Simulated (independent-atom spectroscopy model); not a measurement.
## X-ray reflectivity of In / GaN

Calculated: specular X-ray reflectivity by Parratt recursion with Névot-Croce roughness and Henke factors; no beam divergence or background; θ is the grazing angle of incidence, not 2θ. Photon energy 8047.8 eV; layers from the top.

```csv
layer,density (g/cm³),thickness (nm),roughness of its top (nm)
In,6.26,6.31,0.19
GaN,6.15,substrate,0.27
```

(θ (°), log₁₀ R): (0.100, -0.03), (0.150, -0.04), (0.200, -0.06), (0.250, -0.09), (0.300, -0.14), (0.350, -0.67), (0.400, -1.16), (0.450, -1.43), (0.500, -1.64), (0.550, -1.82), (0.600, -1.99), (0.650, -2.16), (0.700, -2.33), (0.750, -2.50), (0.800, -2.66), (0.850, -2.81), (0.900, -2.94), (0.950, -3.05), (1.000, -3.13), (1.050, -3.20), (1.100, -3.25), (1.150, -3.31), (1.200, -3.37), (1.250, -3.44), (1.300, -3.51), (1.350, -3.60), (1.400, -3.69), (1.450, -3.79), (1.500, -3.88), (1.550, -3.96), (1.600, -4.04), (1.650, -4.09), (1.700, -4.13), (1.750, -4.16), (1.800, -4.19), (1.850, -4.22), (1.900, -4.26), (1.950, -4.30), (2.000, -4.36), (2.050, -4.43)

The reflectivity stays below one half from 0.35° on. Away from its ends the grid shows no minima deeper than 0.02 in log₁₀ R, and log₁₀ R is -4.4 at 2.05°.
